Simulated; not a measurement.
# K₃Ag₂F₇: a ladder of calculations

Cell of run 1: a refined structure from the COD, taken as it stands.

```
K Ag F
1.0
     3.17010  -10.40595    0.00000
     3.17010   10.40595    0.00000
     0.00000    0.00000    6.21340
K Ag F
6 4 14
Cartesian
  3.1701 -6.4954 3.1067
  3.1701 6.4954 3.1067
  3.1701 -3.9106 0.0000
  3.1701 3.9106 0.0000
  0.0000 0.0000 3.1067
  3.1701 0.0000 0.0000
  3.1701 2.1145 3.1067
  3.1701 -2.1145 3.1067
  3.1701 8.2915 0.0000
  3.1701 -8.2915 0.0000
  3.1701 0.0000 3.1067
  0.0000 0.0000 0.0000
  3.1701 4.2810 3.1067
  3.1701 -4.2810 3.1067
  3.1701 6.1249 0.0000
  3.1701 -6.1249 0.0000
  1.3137 2.0125 1.8752
  5.0265 -2.0125 1.8752
  5.0265 2.0125 4.3382
  1.3137 -2.0125 4.3382
  1.8564 -2.0125 1.2315
  4.4838 2.0125 1.2315
  4.4838 -2.0125 4.9819
  1.8564 2.0125 4.9819
```

Sites (sets of like atoms) are named by element and the number of their first atom in this list.

Relaxed positions (PBE, cell held):

```
CELL_PARAMETERS angstrom
3.17010 -10.40595 0.00000
3.17010 10.40595 0.00000
0.00000 0.00000 6.21340
ATOMIC_POSITIONS crystal
K 0.82045 0.17955 0.50000
K 0.17955 0.82045 0.50000
K 0.67955 0.32045 0.00000
K 0.32045 0.67955 0.00000
K 0.00000 0.00000 0.50000
K 0.50000 0.50000 0.00000
Ag 0.39929 0.60071 0.50000
Ag 0.60071 0.39929 0.50000
Ag 0.10071 0.89929 0.00000
Ag 0.89929 0.10071 0.00000
F 0.50000 0.50000 0.50000
F 0.00000 0.00000 0.00000
F 0.29739 0.70261 0.50000
F 0.70261 0.29739 0.50000
F 0.20261 0.79739 0.00000
F 0.79739 0.20261 0.00000
F 0.15979 0.35188 0.25582
F 0.84021 0.64812 0.25582
F 0.64812 0.84021 0.74418
F 0.35188 0.15979 0.74418
F 0.34021 0.14812 0.24418
F 0.65979 0.85188 0.24418
F 0.85188 0.65979 0.75582
F 0.14812 0.34021 0.75582
```

All runs are DFT with the program (plane waves and PAW, scalar-relativistic unless spin–orbit coupling is named, Γ-centred meshes, Fermi–Dirac smearing where given) in this cell.

Run 1: PBE, atoms as given; 420 eV, 6×6×6 k-points, smearing 0.05 eV.
Run 2: PBE, atoms relaxed; 420 eV, 6×6×6 k-points, smearing 0.05 eV.
Run 3: r2SCAN, at the relaxed atoms; 500 eV, 6×6×6 k-points, smearing 0.05 eV.

| run | K1 V_zz (η) | K5 V_zz (η) | Ag V_zz (η) | F13 V_zz (η) | F17 V_zz (η) |
| --- | --- | --- | --- | --- | --- |
| 1 | -5.02 (0.46) | -1.21 (0.12) | -3.92 (0.81) | 7.84 (0.02) | 13.65 (0.07) |
| 2 | ? | ? | ? | ? | ? |
| 3 | -2.21 (0.05) | 0.39 (0.14) | -4.87 (0.28) | 8.72 (0.01) | 12.63 (0.08) |

V_zz in 10²¹ V/m²; 5 of the 6 sets of like atoms are followed.

Task: Estimate the row of run 2.

Result: K1: -2.00 (0.05); K5: 0.40 (0.14); Ag: -4.15 (0.18); F13: 9.29 (0.02); F17: 13.28 (0.08). It lies nearest to run 3, from whose tensors on these sites it differs by 0.72 at most (largest principal value of the difference, on Ag). Taken one at a time, the positions of the atoms (as given or relaxed) move the tensors on these sites by up to 3.02 (largest principal value of the change, on K1), the functional (r2SCAN with its higher cutoff) by 0.72 (Ag).

Without spin–orbit coupling (the program notes it for Ag) the gradients can shift by some per cent, and by up to a factor of two, as the program warns. In runs 1, 2, 3 there is no gap above 0.1 eV, so the gradients can move by 10 % or more with the k-mesh. In run 1 the atoms aren't at the calculated equilibrium (largest force 1.4 eV/Å).

Run times: 3 timed runs behind this (inputs of 24 atoms) needed 2.9 to 15 min of wall time each, on 2 threads of Arm Neoverse V2. Launch command: `dft run input.yaml --threads 2 --pin off --max-ram 5120MiB --backend cpu --events-out ev --progress --plain --runs-dir out`. The hosts were shared, and the program was a development build.
